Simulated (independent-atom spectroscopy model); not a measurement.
Calculated: angle-resolved photoelectron peak ratio of a uniform film on a substrate, with effective attenuation lengths from TPP-2M inelastic mean free paths (nominal band gaps) corrected for elastic scattering by the single-scattering albedo, Dirac-Hartree-Slater cross sections, magic-angle geometry in the dipole approximation. Angles are from the surface normal. Film Sn (7.18 g/cm³) on GaN (6.15 g/cm³), photon energy 5414.7 eV, peaks Sn 2p3/2 (film) and Ga 2s (substrate).

Attenuation lengths: 2.48 nm for the film peak in the film, 6.13 nm for the substrate peak in the film and 5.36 nm in the substrate.

Problem. The model is R = R∞·[1 − exp(−d/(L_f cos θ))]/exp(−d/(L_s cos θ)), with L_f and L_s the lengths of the film and substrate peaks in the film, and R∞ = 2.900 the ratio of the two bulk signals. How thick is the film?

```tsv
emission angle (°)	film/substrate ratio
0	0.597
10	0.606
20	0.634
30	0.687
40	0.775
45	0.839
50	0.921
55	1.03
```

Solution. d = 0.52 nm. At normal emission 1 − exp(−d/L_f) = 0.189 and exp(−d/L_s) = 0.919, which gives R ≈ 0.597.
